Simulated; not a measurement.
A starting guess for Ga₃Mo:

```xyz
4
Lattice="3.7574 0.0000 0.0000 0.0000 3.7574 0.0000 0.0000 0.0000 3.7574" Properties=species:S:1:pos:R:3 pbc="T T T"
Ga     0.0000     1.8787     1.8787
Ga     1.8787     1.8787     0.0000
Ga     1.8787     0.0000     1.8787
Mo     0.0000     0.0000     0.0000
```

### Question
What pressure does r²SCAN in a plane-wave PAW code find here?

### Answer
23.6 GPa.

### Question
Cell and atoms are relaxed under the start's symmetry. What changes?

### Answer
The volume grows by 13.8 % and the energy changes by -119 meV/atom; space group Pm-3m. Structure at the end of this first relaxation, on a coarse k-mesh:
```xyz
4
Lattice="3.9225 0.0000 0.0000 0.0000 3.9225 0.0000 0.0000 0.0000 3.9225" Properties=species:S:1:pos:R:3 pbc="T T T"
Ga     0.0000     1.9612     1.9612
Ga     1.9612     1.9612     0.0000
Ga     1.9612     0.0000     1.9612
Mo     0.0000     0.0000     0.0000
```

The cell is a constructed one: a structure type filled with these elements; neither database checked (COD, Materials Project) lists it. Whether it is the stable phase at ambient conditions was not checked. Symmetry was held in the r²SCAN relaxation; whether a distortion lowers the energy is not shown. No spin polarisation was allowed.

Potentials: the earlier of the program's two PAW sets. The files were generated under PBE; for other functionals the program regenerates the frozen cores, and for LDA and PBEsol the local potential too.
